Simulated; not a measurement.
In DFT-PBE with PAW potentials, Li3Bi in the cubic phase (Fm-3m; Li on 8c, Li on 4b, Bi on 4a) relaxes to a = 6.723 Å. Its formation energy from the elements is -0.54 eV/atom, with no fitted shifts.

It is gapped at this level: 0.37 eV (indirect). The valence maximum lies on the K–Γ line, 80 % of the way from K and the conduction minimum at X (3 equivalent valleys).

The first step of the workflow began from a Materials Project structure, measured or hypothetical; the Crystallography Open Database copy checked does not list it. With Li and Bi taken as one species the cell has the higher symmetry Im-3m, so it may be an ordered model of a mixed-site phase. Whether it is the stable phase at ambient conditions was not checked. The PBE relaxation kept the symmetry of its start; whether a distortion lowers the energy is not shown. The references are the lowest solids computed at this level, not always the standard phases. Spin–orbit coupling is left out wherever it is not named.

Potentials: the later of the program's two PAW sets.
